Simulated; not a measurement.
## Property card for GaSb

GaSb:
```
CELL_PARAMETERS angstrom
      0.00000     2.87004     2.87004
      2.87004     0.00000     2.87004
      2.87004     2.87004     0.00000
ATOMIC_POSITIONS crystal
  Sb 0.00000 0.00000 0.00000
  Ga 0.50000 0.50000 0.50000
```

Space group Fm-3m (No. 225), rock salt; conventional cell a = 5.7401 Å, b = 5.7401 Å, c = 5.7401 Å, α = 90.00°, β = 90.00°, γ = 90.00°.

Method: DFT-r²SCAN with PAW potentials. Geometry: relaxed at this level of theory. Other levels are named where they apply.

Cell and energy:

* **Volume per atom**: 23.64 Å³
* **Density**: 6.72 g/cm³
* **Formation energy from the elements (no fitted shifts)**: 61 meV/atom

Electronic structure:

- Electronic character: metallic (no gap)
- Density of states at the Fermi level: 0.50 states/eV per atom (mean over ±0.08 eV)
- Gap with spin–orbit coupling: none (metallic)

Mechanics:

- Bulk modulus (Birch–Murnaghan fit): 63.1 GPa
- Pressure derivative B′: 4.9
- Elastic constants (relaxed ions, GPa): C11 = 127, C12 = 31.4, C44 = 11.3
- Mechanical stability: stable (all eigenvalues of C positive)
- Hill bulk and shear moduli: 63.3 and 21.1 GPa
- Young's modulus: 57.0 GPa
- Poisson's ratio: 0.35
- Debye temperature from the elastic constants: 207 K

Charges:

* **Bader charges**: Sb -0.24, Ga +0.24 e

The start of the workflow was typed in or built on a structure type; neither database checked (COD, Materials Project) lists it. It is not the phase usual at ambient conditions (space group No. 216). The cell was relaxed with r²SCAN under the symmetry of its start; whether a distortion lowers the energy is not shown. As this level gives no gap, shear constants depend on the k-mesh and smearing (Fermi–Dirac, 0.1 eV here). The references are the lowest solids computed at this level, not always the standard phases. Spin–orbit coupling is left out wherever it is not named.

Potentials: the earlier of the program's two PAW sets. The files were generated under PBE; for other functionals the program regenerates the frozen cores, and for LDA and PBEsol the local potential too.
